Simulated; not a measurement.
HfB2:
```cif
data_B4Hf2
_chemical_formula_sum 'Hf2 B4'
_space_group_name_H-M_alt 'I4/mmm'
_space_group_IT_number 139
_space_group_name_Hall '-I 4 2'
_cell_length_a 3.38215
_cell_length_b 3.38215
_cell_length_c 6.22870
_cell_angle_alpha 90.000
_cell_angle_beta 90.000
_cell_angle_gamma 90.000
loop_
_atom_site_label
_atom_site_type_symbol
_atom_site_symmetry_multiplicity
_atom_site_Wyckoff_symbol
_atom_site_fract_x
_atom_site_fract_y
_atom_site_fract_z
_atom_site_occupancy
Hf1 Hf 2 a 0.00000 0.00000 0.00000 1
B1 B 4 e 0.00000 0.00000 0.37505 1
```
(The calculation used a cell of 3 atoms; values per cell refer to that cell.)

Relaxed with PBEsol.

**Question.** Decompose the optical modes at the zone centre into irreducible representations, and say which are infrared and Raman allowed.

**Answer.** Point group 4/mmm: Γ_opt = A1g + A2u + Eg + Eu. Infrared: A2u, Eu. Raman: A1g, Eg.

**Question.** Assign frequencies (DFPT, the unnamed program at the PBEsol level (PAW)).

**Answer.** Eu 384, Eg 387, A2u 442, A1g 1111 cm⁻¹.

A made-up cell: these elements were put on the sites of a structure type; neither database checked (COD, Materials Project) lists it. COD files the formula under space group No. 191, so this cell is another polymorph or a model. Its standing as an ambient phase is unchecked. The PBEsol relaxation kept the symmetry of its start; of distortions, only those at the zone centre were tested. The run is not spin-polarised. As this level gives no gap, phonon frequencies hold no LO–TO term and depend on the k-mesh and smearing (Fermi–Dirac, 0.1 eV here). Scalar-relativistic: spin–orbit coupling is off unless named, which matters more the heavier the elements.

Potentials: the earlier of the program's two PAW sets. The files were generated under PBE; for other functionals the program regenerates the frozen cores, and for LDA and PBEsol the local potential too.
